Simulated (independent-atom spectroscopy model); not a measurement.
**Sc₄C₃: microprobe k-ratios**

Material: Sc₄C₃, density 3.819 g/cm³ (from a DFT-relaxed cell). Simulated microprobe data: single-scattering Monte Carlo (8000 tracks, Dirac elastic cross sections, Joy-Luo stopping), k-ratios against notional pure-element standards, absorption on the way out, no fluorescence or Coster-Kronig feeding. H to Be give no line. Absorption of lines under 1 keV comes from tables that are poor there, so their k-ratios are uncertain by tens of per cent; lines near an edge of the matrix are ill-defined too.

Beam 15 keV at normal incidence, take-off angle 40°.

```
 line  mass share (%)  k-ratio  k / mass fraction  escaping fraction  mean depth (nm)
Sc Kα            83.3    0.798               0.96               0.97              400
 C Kα            16.7    0.110               0.66               0.24              520
```

Run: 0.68 s of CPU time on 1 thread of Intel(R) Xeon(R) Processor @ 2.60GHz (shared host), peak memory 0.87 GiB. The time includes the standards where they had not yet been cached.
